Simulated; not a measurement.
SiO2 (rutile, P4_2/mnm) at seven volumes, the unnamed program at the HSE06 level (PAW), shape and atoms relaxed at each. One row is withheld.

| V (Å³/atom) | P (GPa) | gap on the k-mesh (eV) |
|---|---|---|
| 7.054 | ? | ? |
| 7.287 | 22.10 | 8.86 |
| 7.519 | 10.06 | 8.29 |
| 7.752 | 0.00 | 7.77 |
| 7.984 | -8.27 | 7.31 |
| 8.217 | -14.88 | 6.91 |
| 8.449 | -19.88 | 6.57 |

Question: Fit the shown pressures and predict the withheld one.

Answer: P = (3/2)B₀(x^(7/2) − x^(5/2))[1 + (3/4)(B′ − 4)(x − 1)] with x = (V₀/V)^(2/3). Least squares on the six rows gives V₀ = 7.750 Å³/atom, B₀ = 300 GPa, B′ = 5.96. At V = 7.054, x = 1.0647 and P = 37.32 GPa. The run itself gave 36.38 GPa.

Question: Do the same for the gap.

Answer: A parabola in y = ln(V/V₀) gives E_g = 7.77 + (-16.2)y + (25)y² eV; at y = -0.0941 that is 9.52 eV. The run gave 8.94 eV, so one smooth curve does not hold; the edges may move to other bands or points.

This is a known high-pressure phase of the composition, computed here at zero temperature, under both compression and tension (negative pressures). Symmetry was held in the HSE06 relaxation; its stability against distortions is not shown here.

Potentials: the earlier of the program's two PAW sets. The files were generated under PBE; for other functionals the program regenerates the frozen cores, and for LDA and PBEsol the local potential too.
